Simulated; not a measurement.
According to the unnamed program at the PBEsol level (PAW), WS2 in the monoclinic phase (C2/m; S on 4i, S on 4i, W on 4i) relaxes to a = 13.033 Å, b = 3.186 Å, c = 5.678 Å, β = 112.5°. S on 4i has 3 nearest neighbours from 2.45 Å (trigonal pyramidal); S on 4i has 3 nearest neighbours from 2.38 Å (trigonal pyramidal). Against the elements it lies at -0.72 eV/atom, with no fitted shifts.

Electronic character: metallic (no gap). The magnetic state found is non-magnetic (starting moments vanished).

The start of the workflow was typed in or built on a structure type; neither database checked (COD, Materials Project) lists it. It is not the phase usual at ambient conditions (space group No. 194). The PBEsol relaxation kept the symmetry of its start; whether a distortion lowers the energy is not shown. The workflow began spin-polarised and lost its moments. A crystal of weakly bound layers computed without a dispersion correction: the cell and the soft elastic constants depend strongly on that. The references are the lowest solids computed at this level, not always the standard phases. Scalar-relativistic: spin–orbit coupling is off unless named, which matters more the heavier the elements.

Potentials: the earlier of the program's two PAW sets. The files were generated under PBE; for other functionals the program regenerates the frozen cores, and for LDA and PBEsol the local potential too.
